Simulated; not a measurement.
Relaxed TaC (rock salt):

```
CELL_PARAMETERS angstrom
      0.00000     4.46231     4.46231
      2.23115     2.23115     4.46231
      2.23115     2.23115     0.00000
ATOMIC_POSITIONS crystal
  C  0.00000 0.00000 0.00000
  C  0.50000 0.00000 0.00000
  Ta 0.00000 0.50000 0.50000
  Ta 0.50000 0.50000 0.50000
```

The atoms are displaced by Q × the pattern below (from a DFPT mode at X = (0.5, 0.5, 0.0), largest move 1; Q in Å), at fixed cell. (q is in reciprocal vectors of the primitive cell; the cell shown is doubled to hold the pattern.)

```tsv
atom	x	y	z
C1	0.000	0.000	-0.247
C2	0.000	0.000	0.247
Ta3	0.000	0.000	-1.000
Ta4	0.000	0.000	1.000
```

Calculation: r2SCAN (plane waves to 500 eV, PAW, scalar-relativistic). k mesh 18×18×18 (Γ-centred), Fermi-Dirac smearing 0.05 eV. Energies are smeared free energies. With partly filled bands, energies and forces of such displacements shift with the k mesh and the smearing. Spin-orbit coupling is left out, though Ta is heavy. TaC is run without spin polarisation. TaC was relaxed with its symmetry unable to fall. The zero of ΔE is the undisplaced structure. The last digit holds for this mesh only.

| Q (Å) | ΔE (meV/cell) |
|---|---|
| -0.1000 | 203.8 |
| -0.0833 | withheld |
| -0.0667 | 88.9 |
| -0.0500 | 49.7 |
| -0.0333 | 22.0 |
| -0.0167 | 5.5 |
| 0.0000 | 0.0 |
| 0.0167 | 5.5 |
| 0.0333 | 22.0 |
| 0.0500 | 49.7 |
| 0.0667 | 88.9 |
| 0.0833 | withheld |
| 0.1000 | 203.8 |

Fit an even polynomial form (powers 2, 4) to the given rows and predict ΔE at Q = 0.0833.

Least squares on the 11 given rows: ΔE = (19690)·Q² + (68820)·Q⁴, in meV/cell with Q in Å; root-mean-square residual 0.05 meV/cell. At 0.0833 the fit gives 139.9 meV/cell; the calculation gives 140.0 meV/cell, so the interpolation is off by -0.1 (-0.1 %). The quadratic term alone would give 136.6 meV/cell.

(For displaced atoms, the force is minus the slope of the energy, and its curvature is a force constant, which sets phonon frequencies.)
